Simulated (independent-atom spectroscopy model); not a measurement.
CaCu₃Sn₄O₁₂: photoelectron survey

Material: CaCu₃Sn₄O₁₂, density 6.362 g/cm³ (from a DFT-relaxed cell). Simulated survey. Each area is atoms × Dirac-Hartree-Slater cross section × dipole angular factor (unpolarised light) × TPP-2M mean free path, with flat transmission and tabulated elemental binding energies, so there are no chemical shifts. The TPP-2M gap parameter is set to 0, which shortens the paths if the solid is an insulator. Listed are full shells bound by more than 14 eV, with kinetic energy above 150 eV and area above 1 % of the strongest (a doublet is listed only if both partners pass the cuts on binding and kinetic energy, and then whole if its stronger partner passes 1 %); Auger lines and the 2s levels of N, O and F are left out, and shallow levels are bands in real solids.

Input settings:

```yaml
task: "xps"
elements: ["Ca", "Cu", "Sn", "O"]
counts: [1, 3, 4, 12]
density: 6.362   # g/cm^3
photon_energy: 1253.6   # eV
source_analyser_angle: 45   # deg
valence_electrons: 123
tpp_gap_parameter: 0.0   # eV
```

Conditions: photon energy 1253.6 eV, 45° between source and analyser.

```
binding energy (eV)  assignment  relative intensity
               23.9    Sn 4d5/2                14.6
               24.9    Sn 4d3/2                10.1
               25.4       Ca 3p                 1.2
               75.1    Cu 3p3/2                10.2
               77.3    Cu 3p1/2                 5.3
               83.6       Sn 4p                19.6
              122.5       Cu 3s                 5.0
              137.1       Sn 4s                 5.3
              346.2    Ca 2p3/2                 6.3
              349.7    Ca 2p1/2                 3.2
              438.4       Ca 2s                 3.6
              484.9    Sn 3d5/2               100.0
              493.2    Sn 3d3/2                68.3
              532.0        O 1s                50.0
              714.6    Sn 3p3/2                39.9
              756.5    Sn 3p1/2                18.0
              884.7       Sn 3s                 9.8
              932.7    Cu 2p3/2                44.8
              952.3    Cu 2p1/2                22.2
             1096.7       Cu 2s                 7.9
```
